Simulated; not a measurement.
# A crystal of cell content CH6Cl3NPb at more than one level of theory

Plane-wave PAW calculations, scalar-relativistic unless spin-orbit coupling is named; Γ-centred meshes, relaxations with the symmetry kept. Pressure is positive in compression. No spin polarisation at the first level.

Settings: cutoff 420 eV, Γ-centred mesh 4×4×4 on the computed 12-atom cell, Gaussian smearing of 0.02 eV; no spin polarisation.

Structure relaxed with PBE+D3(BJ):

```yaml
crystal:
  lattice:
    - [5.67775, 0.00000, 0.06925]
    - [0.00000, 5.62644, 0.00000]
    - [0.06791, 0.00000, 5.80523]
  atoms:
    - { symbol: H, position: [0.92617, 0.50000, 0.76504] }
    - { symbol: H, position: [0.80596, 0.34017, 0.00751] }
    - { symbol: H, position: [0.80596, 0.65983, 0.00751] }
    - { symbol: H, position: [0.23348, 0.35016, 0.01114] }
    - { symbol: H, position: [0.23348, 0.64984, 0.01114] }
    - { symbol: H, position: [0.12705, 0.50000, 0.23693] }
    - { symbol: Pb, position: [0.47884, 0.00000, 0.49318] }
    - { symbol: C, position: [0.90120, 0.50000, 0.95228] }
    - { symbol: N, position: [0.13677, 0.50000, 0.05889] }
    - { symbol: Cl, position: [0.43311, 0.00000, 0.98614] }
    - { symbol: Cl, position: [0.42367, 0.50000, 0.53504] }
    - { symbol: Cl, position: [0.97266, 0.00000, 0.43058] }
```

```json
{"level": "PBE+D3(BJ)", "cell": "relaxed", "cutoff (eV)": "420", "k mesh": "4×4×4", "primitive cell": "a = 5.68 Å, b = 5.63 Å, c = 5.81 Å, α = 90.00°, β = 88.63°, γ = 90.00°", "V (Å³/atom)": "15.5", "P (GPa; residual where relaxed)": "0.01", "gap on mesh (eV)": "2.54"}
{"level": "PBE+D3(BJ) with spin-orbit coupling", "cell": "same cell", "cutoff (eV)": "420", "k mesh": "4×4×4", "primitive cell": "a = 5.68 Å, b = 5.63 Å, c = 5.81 Å, α = 90.00°, β = 88.63°, γ = 90.00°", "V (Å³/atom)": "15.5", "P (GPa; residual where relaxed)": "-0.06", "gap on mesh (eV)": "1.43"}
{"level": "HSE06", "cell": "same cell", "cutoff (eV)": "420", "k mesh": "4×4×4", "primitive cell": "a = 5.68 Å, b = 5.63 Å, c = 5.81 Å, α = 90.00°, β = 88.63°, γ = 90.00°", "V (Å³/atom)": "15.5", "P (GPa; residual where relaxed)": "0.00", "gap on mesh (eV)": "3.28"}
```


Cost: 3 runs of about 15 core-minutes in all, on Arm Neoverse V1 (shared hosts).